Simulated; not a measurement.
Mixing Gd and La in the structure of GdScSi

All numbers are calculated (PBE, collinear spin where a start has a moment, no spin-orbit coupling; PAW set soft_2, 420 eV, k-mesh 4×4×4), not measured.

End member GdScSi, relaxed:

```
Gd Sc Si
1.0
    -4.22496    4.22496    0.00000
     4.22496    4.22496    0.00000
     2.11248   -2.11248   -7.80370
Gd Sc Si
4 4 4
Direct
  0.32227 0.00000 0.64454
  0.82227 0.50000 0.64454
  0.67773 0.00000 0.35546
  0.17773 0.50000 0.35546
  0.75000 0.25000 0.00000
  0.25000 0.75000 0.00000
  0.25000 0.25000 0.00000
  0.75000 0.75000 0.00000
  0.12483 0.00000 0.24966
  0.62483 0.50000 0.24966
  0.87517 0.00000 0.75034
  0.37517 0.50000 0.75034
```

The end members, relaxed in this structure: Gd: 23.22 Å³ an atom; La: 25.31 Å³ an atom. The 4 Gd sites of a small cell are then shared in one or more ways, and cell and atoms relax.

```tsv
sites taken	mixing energy (meV a mixed site)	volume (Å³ an atom)	volume over the mean of the ends (%)	moment (μB)
2 Gd, 2 La	24	24.37	0.5	17.2
1 Gd, 3 La	19	24.95	0.7	9.9
3 Gd, 1 La	20	23.78	0.2	24.3
```

Every mixed cell lies above the end members, so without entropy the two would rather stay apart in this structure. As a regular solution, energy = Ω x (1 − x), this gives Ω of 95 to 106 meV a site; such a solution mixes fully above Ω/2k, here about 580 K, by these few small cells. 

One relaxed mixed cell (LaGdSc2Si2):

```
mixed
1.0
    -4.2839    4.2839   -0.0001
     4.2903    4.2903    0.0005
     2.1414   -2.1424   -7.9570
La Gd Sc Si
2 2 4 4
Direct
  0.3238 0.0011 0.6457
  0.6788 0.0011 0.3557
  0.8249 0.5011 0.6479
  0.1777 0.5011 0.3536
  0.7531 0.2537 0.0007
  0.2495 0.7485 0.0007
  0.2494 0.2536 0.0007
  0.7533 0.7485 0.0007
  0.1215 0.0011 0.2410
  0.6243 0.5011 0.2466
  0.8812 0.0011 0.7604
  0.3784 0.5011 0.7548
```

Caveats: Gd without a U keeps its half-filled shell, but its 4f levels lie too near the Fermi level; open f or d shells may hold a state above the lowest; a small cell repeats its arrangement periodically, so this isn't a truly random crystal; the end members kept the symmetry of the structure while the mixed cells were free to distort, which can lower these; an end member made by putting another element on the site need not exist, and other phases weren't compared.

Wall times, where recorded: PBE single point (2 runs, 12 atoms), 2.8 to 15 s each; PBE cell relaxation (5 runs, 6 to 12 atoms), 16 s to 3.6 min each. They ran on 8 threads of Arm Neoverse V2. Launch command: `dft run input.yaml --threads 8 --pin off --max-ram 14336MiB --backend cpu --events-out ev --progress --plain --runs-dir out`. This isn't a like-for-like benchmark. The hosts were shared with other jobs. The program was a development build.
